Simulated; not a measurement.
MgAl$_{3}$N$_{3}$O:
```cif
data_Al3MgN3O
_chemical_formula_sum 'Mg1 Al3 O1 N3'
_space_group_name_H-M_alt 'P 1'
_space_group_IT_number 1
_cell_length_a 5.04493
_cell_length_b 3.15421
_cell_length_c 5.49596
_cell_angle_alpha 90.000
_cell_angle_beta 90.119
_cell_angle_gamma 90.000
loop_
_space_group_symop_operation_xyz
  'x, y, z'
loop_
_atom_site_label
_atom_site_type_symbol
_atom_site_fract_x
_atom_site_fract_y
_atom_site_fract_z
_atom_site_occupancy
Mg1 Mg 0.48981 0.00000 0.33417 1
Al1 Al 0.01478 0.50000 0.15421 1
O1 O 0.90525 0.00000 0.33432 1
N1 N 0.37084 0.50000 0.15113 1
Al2 Al 0.48664 0.50000 0.83566 1
Al3 Al 0.00731 0.00000 0.67788 1
N2 N 0.87237 0.50000 0.83096 1
N3 N 0.37301 0.00000 0.68167 1
```

Relaxed with PBEsol. DFT-PBEsol with PAW potentials gives a gap of 1.80 eV.

Problem. What gap does HSE06 give on the same cell (PAW)?

Solution. 3.18 eV, 1.38 eV more. The hybrid was solved on a coarser mesh and at special points; the gap given is the minimum over both.

Cost on shared cores: the PBEsol run (SCF on a 6×9×5 mesh, then bands and DOS) very roughly 3 core-minutes, the HSE06 run (SCF on 3×5×3, then a few points) roughly 120 core-seconds; the tasks are unlike.

Space group Pm. The start of the workflow was typed in or built on a structure type; neither database checked (COD, Materials Project) lists it. Whether it is the stable phase at ambient conditions was not checked. Symmetry was held in the PBEsol relaxation; its stability against distortions is not shown here.

Potentials: the earlier of the program's two PAW sets. The files were generated under PBE; for other functionals the program regenerates the frozen cores, and for LDA and PBEsol the local potential too.
